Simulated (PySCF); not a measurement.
What different calculations give for C2H7FSn (SMILES [CH3][SnH]([CH3])[F])

**Molecular properties.** Dipole moment: 3.09 D (PBE/def2-TZVP, PySCF) [1]. Dipole moment: 3.19 D (r2SCAN/def2-TZVP, PySCF) [1]. Highest occupied level: -7.00 eV (PBE/def2-TZVP, PySCF) [1]. Highest occupied level: -7.28 eV (r2SCAN/def2-TZVP, PySCF) [1]. Mean static polarisability: 65.7 bohr³ (PBE/def2-TZVP, PySCF) [1]. Mean static polarisability: 64.0 bohr³ (r2SCAN/def2-TZVP, PySCF) [1]. Orbital gap: 6.07 eV (PBE/def2-TZVP, PySCF) [1]. Orbital gap: 6.72 eV (r2SCAN/def2-TZVP, PySCF) [1].

[1] gas phase, geometry B3LYP-D3(BJ)/def2-SVP.

Levels differ between rows, so values are not all on one footing.
